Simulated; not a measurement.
AcSb (PbO-type structure)

Method: PBE, scalar-relativistic; no spin polarisation; PAW, 600 eV, Γ-centred 6×6×8 mesh, 0.05 eV Gaussian smearing; PAW files: the program's generated set soft_2.

```yaml
crystal:
  lattice:
    - [6.24193, 0.00000, 0.00000]
    - [0.00000, 6.24193, 0.00000]
    - [0.00000, 0.00000, 4.71694]
  atoms:
    - { symbol: Ac, position: [0.50000, 0.00000, 0.27653] }
    - { symbol: Ac, position: [0.00000, 0.50000, 0.72347] }
    - { symbol: Sb, position: [0.00000, 0.00000, 0.00000] }
    - { symbol: Sb, position: [0.50000, 0.50000, 0.00000] }
```

The structure was built from a prototype; whether the compound forms in it isn't claimed.

The pressure at this geometry is -4.1 GPa.

**Question.** Which orbitals carry the states at the Fermi level, and how many states are there?

**Answer.** Within 0.1 eV of it: Sb 5p 50 %, Ac 6d 26 %, Ac 7s 13 % (shares among the projected shells; no valence p shell of Ac is among them). The density of states at the Fermi level is about 0.16 states/eV per cell, averaged over 0.3 eV.

Density of states (tetrahedra, averaged over 0.3 eV; states/eV per cell of 4 atoms; energy in eV from the Fermi level; projections on Löwdin-orthogonalised atomic orbitals, summed over sites):

```tsv
E	total	Ac 6d	Sb 5p	Ac 7s	Ac 5f	Sb 5s
-3.70	0.0	0.0	0.0	0.0	0.0	0.0
-3.40	0.6	0.1	0.3	0.1	0.0	0.0
-3.10	2.1	0.4	1.1	0.4	0.1	0.0
-2.80	3.6	0.8	1.9	0.7	0.1	0.0
-2.50	3.1	0.6	1.7	0.5	0.1	0.1
-2.20	6.0	1.8	3.6	0.3	0.2	0.1
-1.90	6.0	1.7	3.8	0.1	0.2	0.0
-1.60	5.5	1.9	3.2	0.1	0.2	0.0
-1.30	5.0	1.7	2.8	0.1	0.2	0.0
-1.00	3.3	1.0	1.9	0.1	0.2	0.0
-0.70	2.9	0.6	1.9	0.1	0.3	0.0
-0.40	1.5	0.2	1.1	0.0	0.2	0.0
-0.10	0.3	0.0	0.2	0.0	0.0	0.0
0.20	0.6	0.3	0.0	0.1	0.0	0.0
0.50	3.7	2.5	0.4	0.5	0.2	0.1
0.80	6.3	4.1	0.6	0.8	0.4	0.1
1.10	5.2	3.8	0.4	0.4	0.4	0.0
1.40	7.1	5.1	0.6	0.3	0.6	0.1
1.70	5.7	3.7	0.7	0.2	0.7	0.1
2.00	6.3	3.9	0.7	0.3	0.9	0.2
```

Formal charges Ac³⁺, Sb³⁻ balance and leave closed shells on every ion, yet the run finds no gap: the anions' valence bands overlap the cations' empty bands by 0.2 eV on the mesh. Semilocal functionals make gaps too small, by up to about 1 eV in such compounds, so the real crystal may have a narrow gap or be a semimetal.

Spin–orbit coupling, which matters for such heavy elements, is left out.

Timing: the PBE single point behind this (4 atoms in its input) took 4.4 min on 2 threads (processor not recorded). The program was a development build.
